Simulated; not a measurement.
NbN:
```
NbN
1.0
    2.95294     0.00000     0.00000
   -1.47647     2.55732     0.00000
    0.00000     0.00000     2.87646
Nb N
1 1
Direct
  0.00000   0.00000   0.00000
  0.66667   0.33333   0.50000
```

Relaxed with r²SCAN. Special points in fractions of this cell's reciprocal vectors: Γ (0.000, 0.000, 0.000); M (0.500, 0.000, 0.000); K (0.333, 0.333, 0.000); A (0.000, 0.000, 0.500); L (0.500, 0.000, 0.500); H (0.333, 0.333, 0.500).

Question: List the band energies nearest the Fermi level at these points for the unnamed program at the r²SCAN level (PAW).

Answer: In eV from the Fermi level; about four levels below and three above (degenerate sets whole), none deeper than 8.9 eV; … stands for higher levels left out; points with the same levels are listed once.

| k | below | above |
|---|---|---|
| Γ | -4.40 -4.40 -3.90 -2.48 | 3.50 3.50 … |
| M | -7.41 -4.89 -3.25 -2.85 | 2.69 3.65 4.49 |
| K | -6.61 -5.20 -4.88 | 0.04 1.10 1.41 |
| A | -3.59 -3.59 -0.17 -0.17 | 2.33 … |
| L | -6.80 -5.71 -5.46 | 0.13 4.27 4.46 |
| H | -7.88 -6.10 -3.34 -0.29 | 4.06 4.40 6.19 |

Space group P-6m2. A made-up cell: these elements were put on the sites of a structure type; the Crystallography Open Database files this formula in space group No. 187, but the cells were not matched. It is not the phase usual at ambient conditions (space group No. 225). The r²SCAN relaxation kept the symmetry of its start; whether a distortion lowers the energy is not shown. The run is not spin-polarised. Scalar-relativistic: spin–orbit coupling is off unless named, which matters more the heavier the elements.

Potentials: the later of the program's two PAW sets.
